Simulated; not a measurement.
Ti₃AlN (anti-perovskite, Pm-3m), DFT-PBEsol with PAW potentials, all energies at zero smearing, with the estimated change up to a 700 eV cutoff added, with one set of potentials and settings (totals compare only within such a set). Cell of 5 atoms (3 Ti, 1 Al, 1 N): -8329.935 eV.

```
element              reference phase  E (eV/atom)
-------  ---------------------------  -----------
Ti       P6/mmm, 3 atoms in the cell   -2473.9117
Al        Fm-3m, 1 atoms in the cell    -524.5507
N         P2_13, 8 atoms in the cell    -378.4882
```

Formation energy per atom, worked out: (-8329.935 − 3×(-2473.9117) − 1×(-524.5507) − 1×(-378.4882))/5 = -1.032 eV/atom (-100 kJ per mol of atoms), at 0 K, without zero-point energy or fitted corrections.

The first step of the workflow began from a Materials Project structure, measured or hypothetical; the Crystallography Open Database copy checked does not list it. Its standing as an ambient phase is unchecked. The PBEsol relaxation kept the symmetry of its start; of distortions, only those at the zone centre were tested. No spin polarisation was allowed. The references are the lowest solids computed at this level, not always the standard phases (solids in place of the gases).

Potentials: the later of the program's two PAW sets.
